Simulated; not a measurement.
Input file for the program:

Input:
```yaml
crystal:
  lattice:
    - [7.6079376007, 0.0, 0.0]
    - [0.0, 6.6140642057, 0.0]
    - [0.0, 0.0, 6.3052251033]
  atoms:
    - { symbol: Zn, position: [0.5, 0.833802106, 0.5012629808] }
    - { symbol: Zn, position: [0.0, 0.166197894, 0.0012629808] }
    - { symbol: Cu, position: [0.2506755353, 0.331632123, 0.4965683577] }
    - { symbol: Cu, position: [0.2493244647, 0.668367877, 0.9965683577] }
    - { symbol: Cu, position: [0.7493244647, 0.331632123, 0.4965683577] }
    - { symbol: Cu, position: [0.7506755353, 0.668367877, 0.9965683577] }
    - { symbol: Sn, position: [0.5, 0.1639665211, 0.000499235] }
    - { symbol: Sn, position: [0.0, 0.8360334789, 0.500499235] }
    - { symbol: S, position: [0.2432570989, 0.344591004, 0.1337136138] }
    - { symbol: S, position: [0.2567429011, 0.655408996, 0.6337136138] }
    - { symbol: S, position: [0.7567429011, 0.344591004, 0.1337136138] }
    - { symbol: S, position: [0.7432570989, 0.655408996, 0.6337136138] }
    - { symbol: S, position: [0.5, 0.1710138021, 0.6132409019] }
    - { symbol: S, position: [0.0, 0.8289861979, 0.1132409019] }
    - { symbol: S, position: [0.5, 0.8177586401, 0.1295429393] }
    - { symbol: S, position: [0.0, 0.1822413599, 0.6295429393] }
kpoints:
  mp_grid: { grid: [4, 4, 5] }
hamiltonian:
  xc: r2scan
  pseudopotentials: { kind: paw }
scf:
  occupations: { method: gaussian, width: 0.01 }
relax:
  f_tol: 0.01
  max_steps: 60
  cell: { stress_tol: 0.015 }
output: { eigenvalues: true }
```

Output (shortened):

```
Pseudopotential: Zn, paw, valence charge 12
Pseudopotential: Cu, paw, valence charge 19
Pseudopotential: Sn, paw, valence charge 14
Pseudopotential: S, paw, valence charge 6
Functional definition: r2SCAN
Crystal: 16 atoms, lattice volume = 317.275 Å³
Basis set: ecut = 500 eV, 8053 PW (Γ), exchange–correlation on 240×200×192 points (64 copies of the dense FFT grid, shifted against one another)
Bands: 106, of which v1, the nominal top of the filled ones, is band 88 counted from 1 (87 counted from 0)
Symmetry: 4 space group operations
Space group: Pmn21 (ITA 31), of the structure as read, at distance tolerance 6.8e-5 Å
k-points: 27 of 80 (time reversal used)
SCF iter   1: F=—  HF=-52509.290052 eV  |F-HF|=—  |Δ(HF+E_count)|=         —  Δρ=2.47e-2  dr2=1.28e0  dr2_τ=5.25e-2  ethr=1.77e-3  ⟨swp⟩=6.2  Hψ=11523  notcnv=0  defer=126
preconditioner: auto → Resta (q_TF=auto, 2.473 Å⁻¹)
SCF iter   2: F=—  HF=-52509.371398 eV  |F-HF|=—  |Δ(HF+E_count)|=   8.13e-2  Δρ=1.98e-2  dr2=7.48e-1  dr2_τ=8.64e-3  ethr=7.25e-4  ⟨swp⟩=2.2  Hψ=5792  notcnv=0  defer=278
SCF iter   3: F=—  HF=-52509.174963 eV  |F-HF|=—  |Δ(HF+E_count)|=   1.96e-1  Δρ=6.24e-3  dr2=8.96e-2  dr2_τ=5.02e-4  ethr=4.25e-4  ⟨swp⟩=2.0  Hψ=3699  notcnv=0  defer=278
SCF iter   4: F=—  HF=-52509.163292 eV  |F-HF|=—  |Δ(HF+E_count)|=   1.17e-2  Δρ=1.76e-3  dr2=5.25e-3  dr2_τ=1.06e-4  ethr=5.09e-5  ⟨swp⟩=2.0  Hψ=3998  notcnv=0  defer=278
SCF iter   5: F=—  HF=-52509.162039 eV  |F-HF|=—  |Δ(HF+E_count)|=   1.25e-3  Δρ=8.89e-4  dr2=1.66e-3  dr2_τ=1.29e-5  ethr=2.98e-6  ⟨swp⟩=2.0  Hψ=4247  notcnv=0  defer=278
SCF iter   6: F=—  HF=-52509.162504 eV  |F-HF|=—  |Δ(HF+E_count)|=   4.64e-4  Δρ=3.46e-4  dr2=3.66e-4  dr2_τ=8.93e-6  ethr=9.45e-7  ⟨swp⟩=2.0  Hψ=3879  notcnv=0  defer=278
SCF iter   7: F=—  HF=-52509.162475 eV  |F-HF|=—  |Δ(HF+E_count)|=   2.90e-5  Δρ=2.25e-4  dr2=1.29e-4  dr2_τ=4.11e-7  ethr=2.08e-7  ⟨swp⟩=2.0  Hψ=2974  notcnv=0  defer=278
SCF iter   8: F=—  HF=-52509.162450 eV  |F-HF|=—  |Δ(HF+E_count)|=   2.49e-5  Δρ=4.52e-5  dr2=5.86e-6  dr2_τ=3.06e-8  ethr=7.34e-8  ⟨swp⟩=2.0  Hψ=3174  notcnv=0  defer=278
SCF iter  10: F=-52509.162229 eV  HF=-52509.162229 eV  |F-HF|=5.82e-9  |Δ(HF+E_count)|=   2.43e-8  Δρ=2.22e-6  dr2=1.84e-8  dr2_τ=1.78e-10  ethr=5.68e-11  ⟨swp⟩=11.6  Hψ=14335  notcnv=0
SCF 1 converged in 10 iterations: F = -52509.162229 eV  dr2 = 1.84e-8
relax step   1: F+E_penalty+E_count = -52509.16222870 eV  Δ(F+E_penalty+E_count) = +0.000e0 eV  max|allowed force component| = 7.366e-3 eV/Å  Δτ_max = 0.0000 Å  P = -0.011 GPa  Ω = 317.275 Å³  (10 SCF iters, dr2 threshold 1.00e-7 eV, accepted)
Crystal: 16 atoms, lattice volume = 317.244 Å³
iter 1 solved again at ethr=9.29e-9 eV; its pass at ethr=3.10e-3 eV (dr2=1.64e-5 eV) is discarded
SCF iter   1: F=—  HF=-52509.162413 eV  |F-HF|=—  |Δ(HF+E_count)|=         —  Δρ=9.01e-5  dr2=1.51e-5  dr2_τ=1.11e-4  ethr=9.29e-9  ⟨swp⟩=3.0  Hψ=11267  notcnv=0
preconditioner: auto → Resta (q_TF=auto, 2.473 Å⁻¹)
SCF iter   2: F=—  HF=-52509.162269 eV  |F-HF|=—  |Δ(HF+E_count)|=   1.44e-4  Δρ=4.95e-5  dr2=3.86e-6  dr2_τ=1.15e-7  ethr=8.56e-9  ⟨swp⟩=2.0  Hψ=5238  notcnv=0
SCF iter   3: F=—  HF=-52509.162269 eV  |F-HF|=—  |Δ(HF+E_count)|=   4.36e-7  Δρ=3.54e-5  dr2=2.47e-6  dr2_τ=2.73e-8  ethr=2.19e-9  ⟨swp⟩=2.9  Hψ=5136  notcnv=0
SCF iter   4: F=—  HF=-52509.162269 eV  |F-HF|=—  |Δ(HF+E_count)|=   2.28e-8  Δρ=2.42e-5  dr2=1.23e-6  dr2_τ=1.59e-8  ethr=1.40e-9  ⟨swp⟩=2.0  Hψ=5130  notcnv=0
SCF iter   5: F=—  HF=-52509.162269 eV  |F-HF|=—  |Δ(HF+E_count)|=   9.44e-8  Δρ=1.08e-5  dr2=2.74e-7  dr2_τ=2.70e-9  ethr=6.99e-10  ⟨swp⟩=2.0  Hψ=3164  notcnv=0
SCF iter   6: F=—  HF=-52509.162269 eV  |F-HF|=—  |Δ(HF+E_count)|=   1.50e-8  Δρ=2.45e-6  dr2=1.73e-8  dr2_τ=1.56e-10  ethr=1.56e-10  ⟨swp⟩=2.0  Hψ=3402  notcnv=0
SCF iter   7: F=-52509.162269 eV  HF=-52509.162269 eV  |F-HF|=1.59e-9  |Δ(HF+E_count)|=  7.35e-10  Δρ=7.89e-7  dr2=1.75e-9  dr2_τ=1.80e-11  ethr=1.20e-12  ⟨swp⟩=3.0  Hψ=12022  notcnv=0
SCF 2 converged in 7 iterations: F = -52509.162269 eV  dr2 = 1.75e-9
relax step   2: F+E_penalty+E_count = -52509.16226936 eV  Δ(F+E_penalty+E_count) = -4.066e-5 eV  max|allowed force component| = 5.111e-3 eV/Å  Δτ_max = 0.0011 Å  P = -0.003 GPa  Ω = 317.244 Å³  energy of the carried Pulay correction = +7.840e-6 eV  (7 SCF …
Crystal: 16 atoms, lattice volume = 317.244 Å³
iter 1 solved again at ethr=8.47e-8 eV; its pass at ethr=3.10e-3 eV (dr2=1.49e-4 eV) is discarded
SCF iter   1: F=—  HF=-52509.162484 eV  |F-HF|=—  |Δ(HF+E_count)|=         —  Δρ=1.30e-5  dr2=1.16e-8  dr2_τ=4.24e-10  ethr=8.47e-8  ⟨swp⟩=5.6  Hψ=21408  notcnv=0
preconditioner: auto → Resta (q_TF=auto, 2.473 Å⁻¹)
SCF iter   2: F=—  HF=-52509.162262 eV  |F-HF|=—  |Δ(HF+E_count)|=   2.22e-4  Δρ=6.53e-6  dr2=2.93e-9  dr2_τ=4.07e-8  ethr=6.58e-12  ⟨swp⟩=3.0  Hψ=6994  notcnv=0
SCF iter   3: F=—  HF=-52509.162263 eV  |F-HF|=—  |Δ(HF+E_count)|=   7.07e-7  Δρ=1.15e-6  dr2=3.55e-10  dr2_τ=1.17e-9  ethr=1.66e-12  ⟨swp⟩=2.0  Hψ=4536  notcnv=0
SCF iter   4: F=—  HF=-52509.162263 eV  |F-HF|=—  |Δ(HF+E_count)|=   2.13e-8  Δρ=1.60e-7  dr2=5.97e-11  dr2_τ=6.59e-12  ethr=1.00e-12  ⟨swp⟩=2.0  Hψ=4391  notcnv=0
SCF iter   5: F=—  HF=-52509.162263 eV  |F-HF|=—  |Δ(HF+E_count)|=  4.37e-11  Δρ=1.01e-7  dr2=2.02e-11  dr2_τ=3.84e-12  ethr=1.00e-12  ⟨swp⟩=6.3  Hψ=13488  notcnv=0
SCF iter   6: F=—  HF=-52509.162263 eV  |F-HF|=—  |Δ(HF+E_count)|=  4.37e-11  Δρ=1.11e-7  dr2=2.71e-11  dr2_τ=5.43e-13  ethr=1.00e-12  ⟨swp⟩=6.0  Hψ=12103  notcnv=0
SCF iter   7: F=-52509.162263 eV  HF=-52509.162263 eV  |F-HF|=3.64e-11  |Δ(HF+E_count)|=  1.46e-11  Δρ=1.96e-8  dr2=1.03e-12  dr2_τ=9.13e-14  ethr=1.00e-12  ⟨swp⟩=4.7  Hψ=12130  notcnv=0
SCF 3 converged in 7 iterations: F = -52509.162263 eV  dr2 = 1.03e-12
relax step   3: F+E_penalty+E_count = -52509.16226265 eV  Δ(F+E_penalty+E_count) = +6.706e-6 eV  max|allowed force component| = 5.123e-3 eV/Å  Δτ_max = 0.0000 Å  P = -0.003 GPa  Ω = 317.244 Å³  stress off target by 5.68e-3 GPa  SCF on the basis re-selected at …
basis re-selected at this cell: Δ(F+E_penalty+E_count) = +6.706e-6 eV, ΔP =  0.000 GPa vs the last step
the relaxation is at rest under the 4 symmetry operations that the run kept from its start: a minimum is not shown …
SCF converged after 7 iterations
Stability not checked: this state was not tested for a lower state beside it, because too few of the mixer's solves of this state at the end of the SCF gave a …
Free energy (F): -52509.162263 eV
Harris-Foulkes:  -52509.162263 eV  (|F-HF|=3.64e-11)
Internal energy: -52509.162263 eV  (E = F + TS)
E sigma→0 (E₀):  -52509.162263 eV
Fermi energy:    8.339259 eV
--- Per-component energies (eV) ---
  E_band       = -2330.697378
  E_kinetic    = 2689.172401
  E_local      = -29984.459119  (includes V_loc(G=0)·N_el)
  E_nonlocal   = 3016.387691
  E_hartree    = 13521.277740
  E_xc         = -2058.955748
  E_vxc        = -1559.772830  (∫ρ·V_xc dr)
  E_paw        = -23646.594642  (= ΣΔE_a)
  E_vpaw       = -3623.327927  (= ΣTr[D̂ρ^β])
  E_aug_tail   = 0.000495  (compensation charges beyond the density's cutoff)
  E_vtau       = 88.746564  (kinetic-family band-sum trace: ∫τ·v_τ [+ j·A + Jᵃ·Aᵃ] dr)
  E_ewald      = -16045.013917
  E_core_change = -0.977164  (= ΣΔE_core)
  E_smearing   =  0.000000  (= −TS)
  E_closure    =  0.000000  (closes the sum)
  Σ components = -52509.162263   (vs F -52509.162263, Δ=0.00e0)
  [band-id]    e_kinetic+e_local+e_nonlocal+2·e_hartree+e_vxc+e_vpaw+e_augmentation_tail+e_vtau = -2330.697245   (vs E_band -2330.697378, Δ=1.33e-4)
--- Forces (eV/Å), atoms counted from 1 ---
  atom   1  Zn     0.00000000     0.00512266    -0.00045747
  atom   2  Zn     0.00000000    -0.00512266    -0.00045747
  atom   3  Cu     0.00116875     0.00089877    -0.00271721
  atom   4  Cu    -0.00116875    -0.00089877    -0.00271721
  atom   5  Cu    -0.00116875     0.00089877    -0.00271721
  atom   6  Cu     0.00116875    -0.00089877    -0.00271721
  atom   7  Sn     0.00000000     0.00079008     0.00153336
  atom   8  Sn     0.00000000    -0.00079008     0.00153336
  atom   9  S      0.00090393     0.00074444     0.00232478
  atom  10  S     -0.00090393    -0.00074444     0.00232478
  atom  11  S     -0.00090393     0.00074444     0.00232478
  atom  12  S      0.00090393    -0.00074444     0.00232478
  atom  13  S      0.00000000    -0.00302641    -0.00092628
  atom  14  S      0.00000000     0.00302641    -0.00092628
  atom  15  S      0.00000000     0.00044325     0.00064841
  atom  16  S      0.00000000    -0.00044325     0.00064841
  max |Σ_I F_I| component: 2.63e-5 eV/Å
--- Stress (GPa, compression-positive) ---
        0.001057       0.000000       0.000000
        0.000000      -0.005684       0.000000
        0.000000       0.000000      -0.003734
  P = ⅓ Tr σ = -0.0028 GPa (-0.028 kbar)
--- Band table (eV; the first three rows and the last of 27) ---
  k-point 0: bands = ["-107.3366", "-107.3366", "-107.3366", "-107.3366", "-63.2187", "-63.2187", "-63.2185", "-63.2185", "-63.2004", "-63.2004", "-63.2003", "-63.2002", "-63.1475", "-63.1474", "-63.1474", "-63.1473", "-15.0853", "-15.0845", "-15.0834", …
  k-point 1: bands = ["-107.3366", "-107.3366", "-107.3366", "-107.3366", "-63.2187", "-63.2187", "-63.2185", "-63.2185", "-63.2004", "-63.2004", "-63.2003", "-63.2003", "-63.1475", "-63.1474", "-63.1474", "-63.1473", "-15.0850", "-15.0844", "-15.0834", …
  k-point 2: bands = ["-107.3366", "-107.3366", "-107.3366", "-107.3366", "-63.2187", "-63.2187", "-63.2185", "-63.2185", "-63.2003", "-63.2003", "-63.2003", "-63.2003", "-63.1475", "-63.1474", "-63.1474", "-63.1474", "-15.0845", "-15.0842", "-15.0834", …
  k-point 26: bands = ["-107.3366", "-107.3366", "-107.3366", "-107.3366", "-63.2186", "-63.2186", "-63.2186", "-63.2186", "-63.2003", "-63.2003", "-63.2003", "-63.2003", "-63.1474", "-63.1474", "-63.1474", "-63.1474", "-15.0842", "-15.0842", "-15.0835", …
--- Relaxed structure (2 steps of the walk, 2 accepted, 1 SCFs on fresh bases) ---
  F+E_penalty+E_count = -52509.16226265 eV   max|allowed force component| = 5.123e-3 eV/Å   (the final SCF, on the basis selected at the relaxed cell)
  cell:  # Å, volume = 317.2444 Å³
    - [7.607015551502084, 0.0, -3.5267212761751303e-19]
    - [0.0, 6.615265385342834, 0.0]
    - [-2.9228383157132703e-19, 0.0, 6.304234163559724]
  atoms:
    - { symbol: Zn, position: [0.5, 0.8339546095195796, 0.501203446385063] }
    - { symbol: Zn, position: [0.0, 0.16604539048042039, 0.00120344638506305] }
    - { symbol: Cu, position: [0.2507283233186581, 0.33166273960731724, 0.4965467799810828] }
    - { symbol: Cu, position: [0.24927167668134184, 0.6683372603926827, 0.9965467799810828] }
    - { symbol: Cu, position: [0.7492716766813418, 0.33166273960731724, 0.4965467799810828] }
    - { symbol: Cu, position: [0.7507283233186581, 0.6683372603926827, 0.9965467799810828] }
    - { symbol: Sn, position: [0.5, 0.16393908171961777, 0.0006399827961205592] }
    - { symbol: Sn, position: [0.0, 0.8360609182803822, 0.5006399827961207] }
    - { symbol: S, position: [0.2431812269249791, 0.34460673435070605, 0.13367699700005686] }
    - { symbol: S, position: [0.2568187730750209, 0.6553932656492938, 0.6336769970000569] }
    - { symbol: S, position: [0.7568187730750209, 0.34460673435070605, 0.13367699700005686] }
    - { symbol: S, position: [0.7431812269249791, 0.6553932656492938, 0.6336769970000569] }
    - { symbol: S, position: [0.5, 0.17101110014317472, 0.6133949998899961] }
    - { symbol: S, position: [0.0, 0.8289888998568253, 0.11339499988999609] }
    - { symbol: S, position: [0.5, 0.8177280621367021, 0.1294240169665407] }
    - { symbol: S, position: [0.0, 0.18227193786329782, 0.6294240169665407] }
```

Cost: around 6 core-minutes (rough) on shared cores.

Space group Pmn2_1. The workflow started from a Materials Project entry (that database holds measured and hypothetical structures alike); the Crystallography Open Database copy checked does not list it. With Zn and Sn taken as one species the cell has the higher symmetry Pmc2_1, so it may be an ordered model of a mixed-site phase. It is not the phase usual at ambient conditions (space group No. 82). The r²SCAN relaxation kept the symmetry of its start; its stability against distortions is not shown here. The run is not spin-polarised. Scalar-relativistic: spin–orbit coupling is off unless named, which matters more the heavier the elements.

Potentials: the later of the program's two PAW sets.

The program is a plane-wave DFT code.
